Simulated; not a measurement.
Formation energies at 0 K from PBEsol in a plane-wave PAW code, against the elements in the same set-up, with no fitted corrections:

```
phase                                                  ΔH_f (eV/atom)
-----------------------------------------------------  --------------
V5Si3, I4/mcm (V on 16k, V on 4b, Si on 8h, Si on 4a)          -0.642
VSi2, P6_222 (V on 3d, Si on 6j)                               -0.592
V2N, P-31m (V on 6k, N on 1a, N on 2d)                         -1.117
Si3N4, P6_3/m (Si on 6h, N on 2c, N on 6h)                     -1.213
VN, P-6m2 (V on 1e, N on 1d)                                   -1.369
V3Si, A15 (Cr3Si type)                                         -0.512
```

### Question
Is V2SiN, P6_3/mmc (V on 4f, Si on 2d, N on 2a) stable against these phases and the elements? Estimate its formation energy too.

### Answer
Its ΔH_f is -0.914 eV/atom. The lowest competing mixture is 0.50 VN + 0.29 V5Si3 + 0.21 VSi2 (fractions of atoms) at -0.995 eV/atom, so it lies 81 meV/atom above it and would decompose. The full set behind this holds at least three quarters of the ordered compounds of these elements in the selection from the Crystallography Open Database that was checked; others could change the result.

Typed or built starts, not in the databases checked: V2SiN, P6_3/mmc (V on 4f, Si on 2d, N on 2a). Not the usual ambient phase: VN, P-6m2 (V on 1e, N on 1d). Standing as an ambient phase not checked: V5Si3, I4/mcm (V on 16k, V on 4b, Si on 8h, Si on 4a); V2N, P-31m (V on 6k, N on 1a, N on 2d). Began spin-polarised and lost the moments: V2SiN, P6_3/mmc (V on 4f, Si on 2d, N on 2a); V3Si, A15 (Cr3Si type). All cells were relaxed under the symmetry of their starts (and spin orders); stability against distortions was not tested throughout. Rows with no word on spin ran without spin polarisation.

Potentials: the later of the program's two PAW sets.

Formation energies count from the lowest solids of the elements computed at the same level, not from gases.
